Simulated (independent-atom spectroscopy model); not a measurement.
# Microprobe k-ratios of Rb₂S₃

Material: Rb₂S₃, density 2.93 g/cm³ (from a cell in the Crystallography Open Database). Simulated microprobe data: single-scattering Monte Carlo (8000 tracks, Dirac elastic cross sections, Joy-Luo stopping), k-ratios against notional pure-element standards, absorption on the way out, no fluorescence or Coster-Kronig feeding. H to Be give no line.

Input settings:

```yaml
task: "epma"
elements: ["Rb", "S"]
counts: [2, 3]
density: 2.93   # g/cm^3
beam_energy: 15.0   # keV
take_off_angle: 40   # deg
```

Beam 15 keV at normal incidence, take-off angle 40°.

| line | mass share (%) | k-ratio | k / mass fraction | escaping fraction | mean depth (nm) |
| --- | --- | --- | --- | --- | --- |
| Rb Lα | 64.0 | 0.617 | 0.96 | 0.81 | 600 |
| S Kα | 36.0 | 0.282 | 0.78 | 0.64 | 580 |

Run: 0.79 s of CPU time on 1 thread of Intel(R) Xeon(R) Processor @ 2.60GHz (shared host), peak memory 0.87 GiB. The time includes the standards where they had not yet been cached.
